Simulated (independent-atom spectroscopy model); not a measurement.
**X-ray reflectivity of La₂O₃ / SiO₂**

Simulated: specular X-ray reflectivity by Parratt recursion with Névot-Croce roughness and Henke factors; no beam divergence or background; θ is the grazing angle of incidence, not 2θ. Photon energy 10000 eV; layers from the top.

```
layer  density (g/cm³)  thickness (nm)  roughness of its top (nm)
La₂O₃             6.51            2.75                       0.63
 SiO₂              2.2       substrate                       0.76
```

(θ (°), log₁₀ R): (0.100, -0.04), (0.150, -0.07), (0.200, -0.64), (0.250, -0.99), (0.300, -1.23), (0.350, -1.43), (0.400, -1.61), (0.450, -1.78), (0.500, -1.95), (0.550, -2.12), (0.600, -2.28), (0.650, -2.45), (0.700, -2.63), (0.750, -2.81), (0.800, -2.99), (0.850, -3.18), (0.900, -3.38), (0.950, -3.60), (1.000, -3.82), (1.050, -4.05), (1.100, -4.29), (1.150, -4.54), (1.200, -4.78), (1.250, -5.00), (1.300, -5.18), (1.350, -5.31), (1.400, -5.39), (1.450, -5.45), (1.500, -5.51), (1.550, -5.57), (1.600, -5.64), (1.650, -5.72), (1.700, -5.81), (1.750, -5.92), (1.800, -6.04), (1.850, -6.17), (1.900, -6.31), (1.950, -6.46), (2.000, -6.62), (2.050, -6.79), (2.100, -6.97), (2.150, -7.15), (2.200, -7.34), (2.250, -7.53), (2.300, -7.72), (2.350, -7.91), (2.400, -8.10), (2.450, -8.28), (2.500, -8.46), (2.550, -8.64)

The reflectivity stays below one half from 0.2° on. Away from its ends the grid shows no minima deeper than 0.02 in log₁₀ R, and log₁₀ R is -8.6 at 2.55°.
